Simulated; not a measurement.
Ru3W:
```
Ru3W
1.0
    3.81728     0.00000     0.00000
    0.00000     3.81728     0.00000
    0.00000     0.00000     3.81728
Ru W
3 1
Direct
  0.00000   0.50000   0.50000
  0.50000   0.50000   0.00000
  0.50000   0.00000   0.50000
  0.00000   0.00000   0.00000
```

Relaxed with PBEsol. Special points in fractions of this cell's reciprocal vectors: Γ (0.000, 0.000, 0.000); X (0.000, 0.500, 0.000); M (0.500, 0.500, 0.000); R (0.500, 0.500, 0.500).

List the band energies nearest the Fermi level at these points for plane-wave PAW PBEsol.

In eV from the Fermi level; about four levels below and three above (degenerate sets whole), none deeper than 8.9 eV; points with the same levels are listed once.

| k | below | above |
|---|---|---|
| Γ | -5.72 -5.72 -5.72 -2.19 -2.19 -2.19 | 0.33 0.33 1.77 |
| X | -1.08 -0.61 -0.61 -0.48 | 0.53 0.53 0.84 |
| M | -1.12 -1.12 -0.26 -0.13 | 0.71 1.14 1.14 |
| R | -2.27 -2.27 -2.27 -2.05 -2.05 | 0.98 0.98 0.98 |

Space group Pm-3m (Cu3Au type). The cell is a constructed one: a structure type filled with these elements; neither database checked (COD, Materials Project) lists it. Whether it is the stable phase at ambient conditions was not checked. The cell was relaxed with PBEsol under the symmetry of its start; whether a distortion lowers the energy is not shown. No spin polarisation was allowed. Scalar-relativistic: spin–orbit coupling is off unless named, which matters more the heavier the elements.

Potentials: the earlier of the program's two PAW sets. The files were generated under PBE; for other functionals the program regenerates the frozen cores, and for LDA and PBEsol the local potential too.
